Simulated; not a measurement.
MgAgF₃ (Pm-3m), two-dimensional strain map

Computed with DFT LDA, scalar-relativistic, plane waves, PAW. Cutoff 420 eV, Γ-centred 8×8×8 k-points, Gaussian smearing of 0.05 eV. No spin polarisation. Energies are free energies at this smearing, counted from the undisturbed cell; pressure is positive in compression.

The undisturbed cell (as given, not relaxed at this level; it stands at -9.1 GPa, and it needn't be the usual structure):

```
Mg Ag F
1.0
     3.98822    0.00000    0.00000
     0.00000    3.98822    0.00000
     0.00000    0.00000    3.98822
Mg Ag F
1 1 3
Direct
  0.00000 0.00000 0.00000
  0.50000 0.50000 0.50000
  0.50000 0.00000 0.00000
  0.00000 0.50000 0.00000
  0.00000 0.00000 0.50000
```

The cell is strained by p along both x and y and by q along z, fractional coordinates fixed. Points are written (p, q). At -9 GPa the given cell is far from its own equilibrium, so these figures belong to a strongly strained crystal.

Energy above the undisturbed cell in meV/atom (a dash: not computed):

| p \ q | -0.050 | -0.025 | 0.000 | 0.025 | 0.050 |
| --- | --- | --- | --- | --- | --- |
| -0.050 | ? | -40.6 | -35.7 | -24.5 | ? |
| -0.025 | -40.8 | – | -27.9 | – | 8.5 |
| 0.000 | -22.9 | – | 0.0 | – | ? |
| 0.050 | 57.8 | – | 97.1 | – | 156.1 |

(1) Fill in the withheld energies.

Results:

(1) (-0.050, -0.050): -37.3; (-0.050, 0.050): -8.8; (0.000, 0.050): 44.8.

Symmetry holds off the tilts and polar distortions that many cubic perovskites undergo.

Time and hardware: 14 of the runs behind this (LDA single point; inputs of 5 atoms) needed 5.1 to 16 s of wall time each (median 13 s), on 1 to 2 threads of Arm Neoverse N1 (where recorded). Some hosts were shared with other jobs. The program was a development build.
